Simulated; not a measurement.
**AcSe in the PtS-type structure**

Method: PBE, scalar-relativistic; no spin polarisation; PAW, 600 eV, 8×8×4 k-mesh, Gaussian smearing of 0.05 eV; PAW files: the program's generated set soft_2.

```yaml
crystal:
  lattice:
    - [4.66303, 0.00000, 0.00000]
    - [0.00000, 4.66303, 0.00000]
    - [0.00000, 0.00000, 7.96294]
  atoms:
    - { symbol: Ac, position: [0.00000, 0.50000, 0.00000] }
    - { symbol: Ac, position: [0.50000, 0.00000, 0.50000] }
    - { symbol: Se, position: [0.00000, 0.00000, 0.25000] }
    - { symbol: Se, position: [0.00000, 0.00000, 0.75000] }
```

The start was a prototype's sites filled with these elements, not a measured cell.

Cell and atoms are those of this level's equilibrium.

Path: Γ–X–M–Γ–Z–R–A–Z | X–R | M–A, with Γ = (0.000, 0.000, 0.000), X = (0.000, 0.500, 0.000), M = (0.500, 0.500, 0.000), Z = (0.000, 0.000, 0.500), R = (0.000, 0.500, 0.500), A = (0.500, 0.500, 0.500) in reciprocal vectors of the calculation's cell.

Bands as a text map, energy in eV from the Fermi level (dashes), each leg drawn with the same width:
```
  3.57 |****************************************** * ********************  
  3.21 |*************** *  * *** ******************     *******************
  2.86 |****  *   *  ******************************     **     ************
  2.50 |*** ******************************  *    * **  * ****  **  **      
  2.14 | ***** ** ***     *** *       **  **   **   *** * *********        
  1.79 |************    ** ***         ********       **  *********        
  1.43 | ******** *      ** * *        **** *****         *******          
  1.07 |    **  ************   **    **************** ***    ********* ****
  0.71 |   * *** *  ***** **    ******   *   **      *   ****      *****   
  0.36 |*** *     **     ** ****               *    **                  ** 
  0.00 |---*------**----**-*------------*-----******---------------------**
 -0.36 |  *    ***  ** *  * *          *   ***        *   *********   ***  
 -0.71 |**   **       *      ******   *****            *           ***     
 -1.07 |   **              *       ****                 **                 
 -1.43 |  *                 *    ***                                       
 -1.79 |**                   ****                                          
 -2.14 |                                                                   
 -2.50 |*****           *******          ***                    ***        
 -2.86 |****************    ************* *******       *************      
 -3.21 |  *    *********** *     *    ********** *******  *****************
 -3.57 |   ****** **********      *  **       *********** ***      ********
 -3.93 |******   **      *************************       *   ******        
 -4.29 |      ******** ***          *** *** *********************    ******
 -4.64 |    ***    ****   *       **   *****                    *****      
 -5.00 |  **               *    **                                         
 -5.36 |**                  ****                                           
 -5.71 |                                                                   
 -6.07 |                                                                   
        Γ      X      M      Γ      Z      R      A      ZX       RM      A
```

Question: By these bands, is it a metal or an insulator, and if it has a gap, where are the band edges on this path?

Answer: A metal: bands cross the Fermi level.

A formal count (Ac³⁺, Se²⁻) leaves 1 electron a formula unit beyond the anions' closed shells. It goes into the bands above the anion p states, which fits the metal found.

Scalar-relativistic only: spin–orbit splittings of the heavy atoms' levels are missing.

Timing: the PBE single point behind this (4 atoms in its input) took 96 s (wall time) on 2 threads of Arm Neoverse V2, with a peak memory of 1.6 GiB. Command: `dft run input.yaml --threads 2 --pin off --max-ram 3072MiB --backend cpu --events-out ev --progress --plain --runs-dir out`. The host was shared with other jobs. The program was a development build.
